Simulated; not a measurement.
Q: Each is relaxed and computed with r²SCAN in a plane-wave PAW code. Which is the only metal?
(A) KTaO3, cubic perovskite
(B) SiC2N4, Pn-3m (Si on 2a, C on 4c, N on 8e)
(C) SiC, zinc blende
(D) TaSiPt, Pnma (Ta on 4c, Si on 4c, Pt on 4c)

A: D, TaSiPt, Pnma (Ta on 4c, Si on 4c, Pt on 4c). TaSiPt: metal; KTaO3: gap 2.63 eV (indirect); SiC: gap 1.71 eV (indirect); SiC2N4: gap 4.82 eV. Standing as an ambient phase not checked: TaSiPt, Pnma (Ta on 4c, Si on 4c, Pt on 4c); SiC2N4, Pn-3m (Si on 2a, C on 4c, N on 8e). All cells were relaxed under the symmetry of their starts (and spin orders); stability against distortions was not tested throughout. Rows with no word on spin ran without spin polarisation. Scalar-relativistic: spin–orbit coupling is off unless named, which matters more the heavier the elements.

Potentials: the later of the program's two PAW sets.
